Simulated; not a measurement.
Values for one crystal, relaxed and computed with an electronic-structure code at the PBEsol level (PAW); other levels are named.

```yaml
volume_per_atom: 12.06 Å³
band_gap: 1.39 eV (indirect)
Elastic constants (relaxed ions, GPa): C11 = 206, C12 = 93.6, C13 = 46.1, C33 = 249, C44 = 22.9
electron_effective_mass: 0.35, 0.60, 0.60 mₑ (principal values)
Bulk modulus (Birch–Murnaghan fit): 115 GPa
Young's modulus: 119 GPa
Electronic dielectric constant ε∞ (DFPT): 9.00 (xx = yy), 9.92 (zz)
```

Task: Which of these materials gives this?
A) BP, P4_2/mnm (B on 4f, P on 4g)
B) BeS, NiAs type
C) PbS, zinc blende
D) ZnS, NiAs type

Result: B, BeS, NiAs type

Space group P6_3/mmc (NiAs type). The start of the workflow was typed in or built on a structure type; neither database checked (COD, Materials Project) lists it. COD files the formula under space group No. 216, so this cell is another polymorph or a model. Whether it is the stable phase at ambient conditions was not checked. The PBEsol relaxation kept the symmetry of its start. At this level the phase is dynamically unstable (imaginary phonons).

Potentials: the earlier of the program's two PAW sets. The files were generated under PBE; for other functionals the program regenerates the frozen cores, and for LDA and PBEsol the local potential too.
